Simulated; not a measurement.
Hf$_{2}$NS$_{2}$:
```
CELL_PARAMETERS angstrom
      3.41074     0.00000     0.00000
     -1.70537     2.95379     0.00000
      0.00000     0.00000    38.00000
ATOMIC_POSITIONS crystal
  S  0.33333 0.66667 0.42538
  Hf 0.66667 0.33333 0.46631
  N  0.00000 0.00000 0.50000
  Hf 0.33333 0.66667 0.53369
  S  0.66667 0.33333 0.57462
```
The layer is periodic in x and y and isolated along z.

Relaxed with PBE. Special points in fractions of this cell's reciprocal vectors: Γ (0.000, 0.000, 0.000); M (0.500, 0.000, 0.000); K (0.333, 0.333, 0.000).

Problem. List the band energies nearest the Fermi level at these points for the unnamed program at the PBE level (PAW).

Solution. In eV from the Fermi level; about four levels below and three above (degenerate sets whole), none deeper than 8.9 eV; points with the same levels are listed once.

```csv
k,below,above
Γ,-1.91 -1.91 -0.81 -0.81,0.65 0.65 0.95
M,-2.37 -2.23 -1.81 -1.09,1.72 3.44 3.63
K,-3.33 -3.33 -2.90 -2.90,1.50 1.50 2.12
```

Space group P-3m1 (M2XT2 MXene (fcc sites)-type). The layer was typed in or built on a layer type; whether it exists free-standing was not checked. The cell was relaxed with PBE under the symmetry of its start; its stability against distortions is not shown here. The workflow began spin-polarised and lost its moments. Spin–orbit coupling is left out wherever it is not named.

Potentials: the later of the program's two PAW sets.
